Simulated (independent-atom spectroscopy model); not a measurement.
## X-ray reflectivity of CuO / Al₂O₃

Calculated: specular X-ray reflectivity by Parratt recursion with Névot-Croce roughness and Henke factors; no beam divergence or background; θ is the grazing angle of incidence, not 2θ. Photon energy 8047.8 eV; layers from the top.

| layer | density (g/cm³) | thickness (nm) | roughness of its top (nm) |
| --- | --- | --- | --- |
| CuO | 5.61 | 20.9 | 0.91 |
| Al₂O₃ | 3.95 | substrate | 0.55 |

| θ (°) | log₁₀ R |
| --- | --- |
| 0.1 | -0.01 |
| 0.15 | -0.01 |
| 0.2 | -0.01 |
| 0.25 | -0.02 |
| 0.3 | -0.07 |
| 0.35 | -0.58 |
| 0.4 | -1.43 |
| 0.45 | -1.39 |
| 0.5 | -1.93 |
| 0.55 | -2.32 |
| 0.6 | -2.19 |
| 0.65 | -2.44 |
| 0.7 | -3.01 |
| 0.75 | -2.99 |
| 0.8 | -2.91 |
| 0.85 | -3.22 |
| 0.9 | -3.81 |
| 0.95 | -3.64 |
| 1 | -3.55 |
| 1.05 | -3.88 |
| 1.1 | -4.56 |
| 1.15 | -4.29 |
| 1.2 | -4.15 |
| 1.25 | -4.47 |
| 1.3 | -5.34 |
| 1.35 | -4.96 |
| 1.4 | -4.73 |
| 1.45 | -5.02 |
| 1.5 | -6.10 |
| 1.55 | -5.69 |
| 1.6 | -5.31 |
| 1.65 | -5.53 |
| 1.7 | -6.57 |
| 1.75 | -6.44 |
| 1.8 | -5.90 |
| 1.85 | -6.03 |
| 1.9 | -6.80 |
| 1.95 | -7.10 |
| 2 | -6.47 |
| 2.05 | -6.53 |

The reflectivity stays below one half from 0.35° on. Away from its ends the grid shows 9 minima deeper than 0.02 in log₁₀ R, and log₁₀ R is -6.5 at 2.05°.
